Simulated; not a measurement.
GeI$_{2}$:
```cif
data_GeI2
_chemical_formula_sum 'Ge1 I2'
_space_group_name_H-M_alt 'P-3m1'
_space_group_IT_number 164
_space_group_name_Hall '-P 3 2"'
_cell_length_a 4.14701
_cell_length_b 4.14701
_cell_length_c 6.64495
_cell_angle_alpha 90.000
_cell_angle_beta 90.000
_cell_angle_gamma 120.000
loop_
_atom_site_label
_atom_site_type_symbol
_atom_site_symmetry_multiplicity
_atom_site_Wyckoff_symbol
_atom_site_fract_x
_atom_site_fract_y
_atom_site_fract_z
_atom_site_occupancy
Ge1 Ge 1 a 0.00000 0.00000 0.00000 1
I1 I 2 d 0.33333 0.66667 0.25962 1
```

Relaxed at zero pressure with plane-wave PAW LDA.

Problem. The volume is lowered by 3 % and shape and atoms relax at that volume. What pressure results, and how do the axes share the change?

Solution. 0.7 GPa; a -0.8 %, b -0.8 %, c -1.4 %; the energy rises by 2 meV/atom.

Problem. The gap sampled on the k-mesh is 1.73 eV before. And after?

Solution. 1.65 eV.

Problem. Give the new structure.

Solution. 
Space group P-3m1 (No. 164); a = b = 4.113 Å, c = 6.551 Å, α = β = 90.00°, γ = 120.00°

```tsv
atom	site	symmetry	x	y	z
Ge	1a	-3m.	0.0000	0.0000	0.0000
I	2d	3m.	0.3333	0.6667	0.2641
```

The phase is kept; no other phase was compared at this pressure.

The workflow started from an entry of the Crystallography Open Database (COD), which files this formula under 2 space groups. Its standing as an ambient phase is unchecked. Symmetry was held in the LDA relaxation; its stability against distortions is not shown here. A crystal of weakly bound layers computed without a dispersion correction: the cell and the soft elastic constants depend strongly on that. Scalar-relativistic: spin–orbit coupling is off unless named, which matters more the heavier the elements.

Potentials: the later of the program's two PAW sets.
